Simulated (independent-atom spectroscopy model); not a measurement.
X-ray fluorescence of NaYCl₄

Material: NaYCl₄, density 2.787 g/cm³ (from a DFT-relaxed cell). Calculated with the Sherman equation for a thick sample under monochromatic light: primary fluorescence only, ideal detector. Only a fixed set of main lines is modelled (Kα, Kβ; from Sc Lℓ, Lη, Lα, Lβ1-4,6,15, Lγ1-3; from Gd Mα and Mβ, which are rough), and Siegbahn partners within 80 eV are merged at their weighted mean. Lines under 1 keV or 0.3 % are left out.

Conditions: 40 keV photons, incidence 90°, take-off 30° from the surface.

```csv
energy (keV),assignment,relative intensity,depth (μm)
14.933,"Y Kα1,2",100.0,86
16.734,"Y Kβ1,3",21.4,110
17.013,Y Kβ2,3.0,120
```

The depth is the 1/e sampling depth of each line in this geometry.

No peak is listed for Na, Cl: its lines are not excited, lie outside the range or fall under the cut.
